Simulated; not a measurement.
WAs₄Si₂:
```
CELL_PARAMETERS angstrom
      3.62344     0.00000     0.00000
     -1.81172     3.13799     0.00000
      0.00000     0.00000    46.00000
ATOMIC_POSITIONS crystal
  As 0.33333 0.66667 0.39219
  Si 0.66667 0.33333 0.41634
  As 0.66667 0.33333 0.46758
  W  0.00000 0.00000 0.50000
  As 0.66667 0.33333 0.53242
  Si 0.66667 0.33333 0.58366
  As 0.33333 0.66667 0.60781
```
The layer is periodic in x and y and isolated along z.

Relaxed with PBE.

Problem. All from plane-wave PAW PBE, unless another level is named. Give the gap with spin–orbit coupling.

Solution. 0.20 eV.

Problem. Next, the hole effective mass with spin–orbit coupling, in the valley at K?

Solution. 0.10 mₑ.

Problem. And the hole effective mass, in the valley at K?

Solution. 0.28 mₑ.

Problem. Next, the electron affinity (Kohn–Sham)?

Solution. 4.16 eV.

Space group P-6m2 (MA2Z4 (prismatic core, outer Z over the empty site)-type). The layer was typed in or built on a layer type; whether it exists free-standing was not checked. The cell was relaxed with PBE under the symmetry of its start; its stability against distortions is not shown here. The run is not spin-polarised. Scalar-relativistic: spin–orbit coupling is off unless named, which matters more the heavier the elements.

Potentials: the later of the program's two PAW sets.
